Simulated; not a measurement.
A run. Input:

Input:
```yaml
crystal:
  lattice:
    - [2.7514113426, 0.0, 0.0]
    - [-1.3757056713, 2.382792119, 0.0]
    - [0.0, 0.0, 4.4036556668]
  atoms:
    - { symbol: Tc, position: [0.3333333333, 0.6666666667, 0.75] }
    - { symbol: Tc, position: [0.6666666667, 0.3333333333, 0.25] }
kpoints:
  mp_grid: { grid: [17, 17, 9] }
basis: { xc_grid: 2 }
hamiltonian:
  xc: pbe
  pseudopotentials: { kind: paw }
scf:
  occupations: { method: gaussian, width: 0.1 }
relax:
  f_tol: 0.002
  max_steps: 60
  cell: { stress_tol: 0.015 }
output: { eigenvalues: true }
```

Output (shortened):

```
Pseudopotential: Tc, paw, valence charge 15
Functional definition: PBE
Crystal: 2 atoms, lattice volume = 28.871 Å³
Basis set: ecut = 500 eV, 713 PW (Γ), exchange–correlation on 48×48×72 points (8 copies of the dense FFT grid, shifted against one another)
Bands: 19, of which v1, the nominal top of the filled ones, is band 15 counted from 1 (14 counted from 0)
Symmetry: 24 space group operations
Space group: P63/mmc (ITA 194), of the structure as read, at distance tolerance 3.1e-5 Å
k-points: 165 of 2601
SCF iter   1: F=—  HF=-10796.391491 eV  |F-HF|=—  |Δ(HF+E_count)|=         —  Δρ=5.49e-2  dr2=8.51e-1  ethr=3.10e-3  ⟨swp⟩=5.0  Hψ=12478  notcnv=0
preconditioner: auto → none
SCF iter   2: F=—  HF=-10796.168131 eV  |F-HF|=—  |Δ(HF+E_count)|=   2.23e-1  Δρ=2.85e-2  dr2=2.25e-1  ethr=2.84e-3  ⟨swp⟩=2.1  Hψ=5105  notcnv=0  defer=13
SCF iter   3: F=—  HF=-10796.095291 eV  |F-HF|=—  |Δ(HF+E_count)|=   7.28e-2  Δρ=2.31e-3  dr2=6.84e-4  ethr=7.50e-4  ⟨swp⟩=3.0  Hψ=6233  notcnv=0  defer=13
SCF iter   4: F=—  HF=-10796.095419 eV  |F-HF|=—  |Δ(HF+E_count)|=   1.28e-4  Δρ=1.72e-4  dr2=7.48e-6  ethr=2.28e-6  ⟨swp⟩=2.1  Hψ=4782  notcnv=0  defer=13
SCF iter   5: F=—  HF=-10796.095416 eV  |F-HF|=—  |Δ(HF+E_count)|=   2.78e-6  Δρ=3.69e-5  dr2=2.18e-7  ethr=2.49e-8  ⟨swp⟩=2.3  Hψ=4952  notcnv=0  defer=13
SCF iter   6: F=-10796.095416 eV  HF=-10796.095416 eV  |F-HF|=2.43e-9  |Δ(HF+E_count)|=   6.08e-8  Δρ=6.64e-6  dr2=4.60e-9  ethr=3.33e-10  ⟨swp⟩=4.5  Hψ=11123  notcnv=0
SCF 1 converged in 6 iterations: F = -10796.095416 eV  dr2 = 4.60e-9
relax step   1: F+E_penalty+E_count = -10796.09541577 eV  Δ(F+E_penalty+E_count) = +0.000e0 eV  max|allowed force component| = 5.320e-17 eV/Å  Δτ_max = 0.0000 Å  P = +0.108 GPa  Ω = 28.871 Å³  (6 SCF iters, dr2 threshold 1.00e-7 eV, accepted)
Crystal: 2 atoms, lattice volume = 28.898 Å³
iter 1 solved again at ethr=8.20e-9 eV; its pass at ethr=3.10e-3 eV (dr2=2.46e-6 eV) is discarded
SCF iter   1: F=—  HF=-10796.095415 eV  |F-HF|=—  |Δ(HF+E_count)|=         —  Δρ=1.54e-4  dr2=4.82e-6  ethr=8.20e-9  ⟨swp⟩=3.0  Hψ=16831  notcnv=0
preconditioner: auto → none
SCF iter   2: F=—  HF=-10796.095413 eV  |F-HF|=—  |Δ(HF+E_count)|=   1.84e-6  Δρ=5.53e-5  dr2=3.24e-7  ethr=8.20e-9  ⟨swp⟩=2.9  Hψ=5517  notcnv=0
iter 3 did not close the SCF: its close was put off for the readings that it lacked (scf_convergence_deferred on its scf_iter line)
SCF iter   3: F=-10796.095413 eV  HF=-10796.095413 eV  |F-HF|=3.44e-9  |Δ(HF+E_count)|=   6.90e-8  Δρ=1.57e-5  dr2=2.05e-8  ethr=1.08e-9  ⟨swp⟩=1.0  Hψ=3135  notcnv=0
iter 4 did not close the SCF: its close was put off for the readings that it lacked (scf_convergence_deferred on its scf_iter line)
SCF iter   4: F=-10796.095413 eV  HF=-10796.095413 eV  |F-HF|=1.84e-10  |Δ(HF+E_count)|=   2.56e-9  Δρ=1.38e-6  dr2=2.76e-10  ethr=6.82e-11  ⟨swp⟩=1.9  Hψ=3806  notcnv=0
iter 5 did not close the SCF: its close was put off for the readings that it lacked (scf_convergence_deferred on its scf_iter line)
SCF iter   5: F=-10796.095413 eV  HF=-10796.095413 eV  |F-HF|=3.64e-12  |Δ(HF+E_count)|=  6.55e-11  Δρ=2.92e-7  dr2=8.66e-12  ethr=1.00e-12  ⟨swp⟩=2.1  Hψ=5197  notcnv=0
SCF iter   6: F=-10796.095413 eV  HF=-10796.095413 eV  |F-HF|=1.82e-12  |Δ(HF+E_count)|=  3.64e-12  Δρ=3.04e-8  dr2=6.83e-14  ethr=1.00e-12  ⟨swp⟩=1.0  Hψ=6930  notcnv=0
SCF 2 converged in 6 iterations: F = -10796.095413 eV  dr2 = 6.83e-14
relax step   2: F+E_penalty+E_count = -10796.09541309 eV  Δ(F+E_penalty+E_count) = +2.681e-6 eV  max|allowed force component| = 1.908e-17 eV/Å  Δτ_max = 0.0000 Å  P = -0.176 GPa  Ω = 28.898 Å³  energy of the carried Pulay correction = -7.106e-7 eV  (6 SCF …
Crystal: 2 atoms, lattice volume = 28.882 Å³
iter 1 solved again at ethr=1.66e-9 eV; its pass at ethr=3.10e-3 eV (dr2=4.99e-7 eV) is discarded
SCF iter   1: F=—  HF=-10796.095426 eV  |F-HF|=—  |Δ(HF+E_count)|=         —  Δρ=6.49e-5  dr2=8.94e-7  ethr=1.66e-9  ⟨swp⟩=3.0  Hψ=17092  notcnv=0
preconditioner: auto → none
SCF iter   2: F=—  HF=-10796.095425 eV  |F-HF|=—  |Δ(HF+E_count)|=   5.45e-7  Δρ=2.28e-5  dr2=5.71e-8  ethr=1.66e-9  ⟨swp⟩=3.0  Hψ=5684  notcnv=0
SCF iter   3: F=—  HF=-10796.095425 eV  |F-HF|=—  |Δ(HF+E_count)|=   1.06e-8  Δρ=6.76e-6  dr2=4.07e-9  ethr=1.90e-10  ⟨swp⟩=1.0  Hψ=3135  notcnv=0
SCF iter   4: F=—  HF=-10796.095425 eV  |F-HF|=—  |Δ(HF+E_count)|=  3.64e-10  Δρ=6.18e-7  dr2=5.04e-11  ethr=1.36e-11  ⟨swp⟩=1.7  Hψ=3931  notcnv=0
iter 5 did not close the SCF: its close was put off for the readings that it lacked (scf_convergence_deferred on its scf_iter line)
SCF iter   5: F=-10796.095425 eV  HF=-10796.095425 eV  |F-HF|=3.64e-12  |Δ(HF+E_count)|=  7.28e-12  Δρ=1.24e-7  dr2=1.58e-12  ethr=1.00e-12  ⟨swp⟩=1.4  Hψ=3527  notcnv=0
SCF iter   6: F=-10796.095425 eV  HF=-10796.095425 eV  |F-HF|=1.82e-12  |Δ(HF+E_count)|=  1.82e-12  Δρ=1.20e-8  dr2=9.05e-15  ethr=1.00e-12  ⟨swp⟩=3.6  Hψ=12297  notcnv=0
SCF 3 converged in 6 iterations: F = -10796.095425 eV  dr2 = 9.05e-15
relax step   3: F+E_penalty+E_count = -10796.09542497 eV  Δ(F+E_penalty+E_count) = -9.202e-6 eV  max|allowed force component| = 8.095e-18 eV/Å  Δτ_max = 0.0000 Å  P = -0.005 GPa  Ω = 28.882 Å³  energy of the carried Pulay correction = -2.834e-7 eV  (6 SCF iters, accepted)
Crystal: 2 atoms, lattice volume = 28.882 Å³
iter 1 solved again at ethr=1.96e-9 eV; its pass at ethr=3.10e-3 eV (dr2=5.89e-7 eV) is discarded
SCF iter   1: F=—  HF=-10796.095425 eV  |F-HF|=—  |Δ(HF+E_count)|=         —  Δρ=2.73e-7  dr2=4.56e-12  ethr=1.96e-9  ⟨swp⟩=4.0  Hψ=23494  notcnv=0
preconditioner: auto → none
SCF iter   2: F=—  HF=-10796.095425 eV  |F-HF|=—  |Δ(HF+E_count)|=   2.54e-7  Δρ=1.78e-7  dr2=3.41e-12  ethr=1.00e-12  ⟨swp⟩=2.0  Hψ=5639  notcnv=0
iter 3 did not close the SCF: its close was put off for the readings that it lacked (scf_convergence_deferred on its scf_iter line)
SCF iter   3: F=-10796.095425 eV  HF=-10796.095425 eV  |F-HF|=0.00e0  |Δ(HF+E_count)|=  5.46e-12  Δρ=1.22e-7  dr2=8.79e-13  ethr=1.00e-12  ⟨swp⟩=1.0  Hψ=3135  notcnv=0
iter 4 did not close the SCF: its close was put off for the readings that it lacked (scf_convergence_deferred on its scf_iter line)
SCF iter   4: F=-10796.095425 eV  HF=-10796.095425 eV  |F-HF|=0.00e0  |Δ(HF+E_count)|=  3.64e-12  Δρ=2.45e-8  dr2=1.71e-13  ethr=1.00e-12  ⟨swp⟩=1.0  Hψ=3135  notcnv=0
iter 5 did not close the SCF: its close was put off for the readings that it lacked (scf_convergence_deferred on its scf_iter line)
SCF iter   5: F=-10796.095425 eV  HF=-10796.095425 eV  |F-HF|=1.82e-12  |Δ(HF+E_count)|=    0.00e0  Δρ=9.40e-9  dr2=2.49e-14  ethr=1.00e-12  ⟨swp⟩=1.0  Hψ=3135  notcnv=0
iter 6 did not close the SCF: its close was put off for the readings that it lacked (scf_convergence_deferred on its scf_iter line)
SCF iter   6: F=-10796.095425 eV  HF=-10796.095425 eV  |F-HF|=0.00e0  |Δ(HF+E_count)|=    0.00e0  Δρ=4.49e-9  dr2=5.74e-15  ethr=1.00e-12  ⟨swp⟩=1.0  Hψ=3135  notcnv=0
SCF iter   7: F=-10796.095425 eV  HF=-10796.095425 eV  |F-HF|=0.00e0  |Δ(HF+E_count)|=    0.00e0  Δρ=1.28e-9  dr2=4.57e-16  ethr=1.00e-12  ⟨swp⟩=2.0  Hψ=8077  notcnv=0
SCF 4 converged in 7 iterations: F = -10796.095425 eV  dr2 = 4.57e-16
relax step   4: F+E_penalty+E_count = -10796.09542524 eV  Δ(F+E_penalty+E_count) = -2.665e-7 eV  max|allowed force component| = 9.252e-18 eV/Å  Δτ_max = 0.0000 Å  P = -0.005 GPa  Ω = 28.882 Å³  stress off target by 9.74e-3 GPa  SCF on the basis re-selected at …
basis re-selected at this cell: Δ(F+E_penalty+E_count) = -2.665e-7 eV, ΔP = +0.000 GPa vs the last step
the relaxation is at rest under the 24 symmetry operations that the run kept from its start: a minimum is not shown …
SCF converged after 7 iterations
Stability not checked: this state was not tested for a lower state beside it, because too few of the mixer's solves of this state at the end of the SCF gave a …
Free energy (F): -10796.095425 eV
Harris-Foulkes:  -10796.095425 eV  (|F-HF|=0.00e0)
Internal energy: -10796.085523 eV  (E = F + TS)
E sigma→0 (E₀):  -10796.090474 eV
Entropy (-TS):   -0.009902 eV (-4.951 meV/atom)
Fermi energy:    22.104209 eV
--- Per-component energies (eV) ---
  E_band       = -103.676648
  E_kinetic    = 1246.893082
  E_local      = -2382.311286  (includes V_loc(G=0)·N_el)
  E_nonlocal   = 572.086419
  E_hartree    = 645.114374
  E_xc         = -478.999989
  E_vxc        = -589.937547  (∫ρ·V_xc dr)
  E_paw        = -6556.515048  (= ΣΔE_a)
  E_vpaw       = -240.636003  (= ΣTr[D̂ρ^β])
  E_aug_tail   = -0.000060  (compensation charges beyond the density's cutoff)
  E_ewald      = -3842.353014
  E_smearing   = -0.009902  (= −TS)
  E_closure    = 0.000000  (closes the sum)
  Σ components = -10796.095425   (vs F -10796.095425, Δ=0.00e0)
  [band-id]    e_kinetic+e_local+e_nonlocal+2·e_hartree+e_vxc+e_vpaw+e_augmentation_tail = -103.676649   (vs E_band -103.676648, Δ=-1.00e-6)
--- Forces (eV/Å), atoms counted from 1 ---
  atom   1  Tc     0.00000000     0.00000000     0.00000000
  atom   2  Tc     0.00000000     0.00000000     0.00000000
  max |Σ_I F_I| component: 6.94e-18 eV/Å
--- Stress (GPa, compression-positive) ---
       -0.002212       0.000000       0.000000
        0.000000      -0.002212       0.000000
        0.000000       0.000000      -0.009740
  P = ⅓ Tr σ = -0.0047 GPa (-0.047 kbar)
--- Band table (eV; the first three rows and the last of 165) ---
  k-point 0: bands = ["-44.6720", "-44.4376", "-17.2775", "-16.2016", "-16.2016", "-16.0176", "-16.0176", "-15.9749", "14.8556", "16.7535", "20.5897", "20.5897", "20.6840", "21.3037", "21.3037", "21.9755", "21.9755", "23.8001", "24.6206"]
  k-point 1: bands = ["-44.6651", "-44.4448", "-17.2403", "-16.1961", "-16.1961", "-16.0232", "-16.0232", "-16.0165", "14.9913", "16.7951", "20.5172", "20.5172", "20.6112", "21.2217", "21.2217", "22.1613", "22.1613", "23.3951", "24.6310"]
  k-point 2: bands = ["-44.6451", "-44.4655", "-17.1325", "-16.1803", "-16.1803", "-16.1354", "-16.0393", "-16.0393", "15.3783", "16.8997", "20.3980", "20.3980", "20.4224", "21.0143", "21.0143", "22.4332", "22.6065", "22.6065", "24.6147"]
  k-point 164: bands = ["-44.4081", "-44.4053", "-17.0223", "-17.0122", "-16.7520", "-16.6837", "-16.2181", "-16.2062", "18.1640", "18.3011", "18.8460", "19.0506", "20.3265", "20.3853", "21.9591", "22.2469", "24.6572", "24.7620", "30.9808"]
--- Relaxed structure (3 steps of the walk, 2 accepted, 1 SCFs on fresh bases) ---
  F+E_penalty+E_count = -10796.09542524 eV   max|allowed force component| = 9.252e-18 eV/Å   (the final SCF, on the basis selected at the relaxed cell)
  cell:  # Å, volume = 28.8815 Å³
    - [2.7522463506815047, 0.0, 0.0]
    - [-1.3761231753407523, 2.383515257163198, 0.0]
    - [0.0, 0.0, 4.402659046039185]
  atoms:
    - { symbol: Tc, position: [0.3333333333333333, 0.6666666666666666, 0.75] }
    - { symbol: Tc, position: [0.6666666666666666, 0.3333333333333333, 0.25] }
```

Cost: around 26 core-seconds (rough) on shared cores.

Space group P6_3/mmc (hcp (Mg type)). Symmetry was held in the PBE relaxation. No spin polarisation was allowed. Spin–orbit coupling is left out wherever it is not named.

Potentials: the later of the program's two PAW sets.

The program is a plane-wave DFT code.
